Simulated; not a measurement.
InPt$_{3}$C:
```
InPt3C
1.0
    4.25028     0.00000     0.00000
    0.00000     4.25028     0.00000
    0.00000     0.00000     4.25028
In Pt C
1 3 1
Direct
  0.00000   0.00000   0.00000
  0.00000   0.50000   0.50000
  0.50000   0.00000   0.50000
  0.50000   0.50000   0.00000
  0.50000   0.50000   0.50000
```

Relaxed with PBE. Special points in fractions of this cell's reciprocal vectors: Γ (0.000, 0.000, 0.000); X (0.000, 0.500, 0.000); M (0.500, 0.500, 0.000); R (0.500, 0.500, 0.500).

List the band energies nearest the Fermi level at these points for PBE with spin–orbit coupling in a plane-wave PAW code.

In eV from the Fermi level; about four levels below and three above (degenerate sets whole), none deeper than 8.9 eV; points with the same levels are listed once.

```csv
k,below,above
Γ,-0.78 -0.78 -0.78 -0.78,0.95 0.95 1.70 1.70 1.70 1.70
X,-0.48 -0.48 -0.22 -0.22,1.08 1.08 2.76 2.76
M,-0.82 -0.82 -0.33 -0.33,0.90 0.90 2.01 2.01
R,-1.12 -1.12 -1.12 -1.12,0.93 0.93 0.93 0.93
```

Space group Pm-3m (anti-perovskite). The start of the workflow was typed in or built on a structure type; neither database checked (COD, Materials Project) lists it. Whether it is the stable phase at ambient conditions was not checked. Symmetry was held in the PBE relaxation; whether a distortion lowers the energy is not shown. The run is not spin-polarised. Its formation energy is positive at this level, so the cell may be metastable or incomplete.

Potentials: the earlier of the program's two PAW sets.
